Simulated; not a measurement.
A: Rh₂O₃ (corundum), a = 5.109 Å, b = 5.109 Å, c = 13.822 Å, α = 90.00°, β = 90.00°, γ = 120.00°
B: MgO (space group P3m1), a = b = 3.2653 Å, c = 15.5094 Å, α = β = 90.00°, γ = 120.00°
C: Zn2SnO4 (space group Imma), a = 5.993 Å, b = 6.243 Å, c = 8.672 Å, α = 90.00°, β = 90.00°, γ = 90.00°

Scan: energy against volume (even scaling of the relaxed cell, symmetry kept). One method and one kind of scan serve all of them; meshes and ranges differ. All were relaxed with their symmetry unable to fall. Rh2O3 is run without spin polarisation and with no Hubbard U. The relaxation of MgO began in Cm and ended in this group. This structure of MgO comes from the Materials Project and wasn't matched to a measured cell, so whether it has been observed is unchecked; the measured ambient cells at hand have space group No. 225. This structure of Zn2SnO4 comes from the Materials Project and wasn't matched to a measured cell, so whether it has been observed is unchecked.

Question: Put the candidates in order of bulk modulus at fixed cell shape (fitted), highest first, for PBEsol (plane waves to 420 eV, PAW, scalar-relativistic).

Answer: A (257 GPa), C (157 GPa), B (120 GPa)

(Under strain, the slope of the energy per volume gives the stress and its curvature an elastic modulus.)
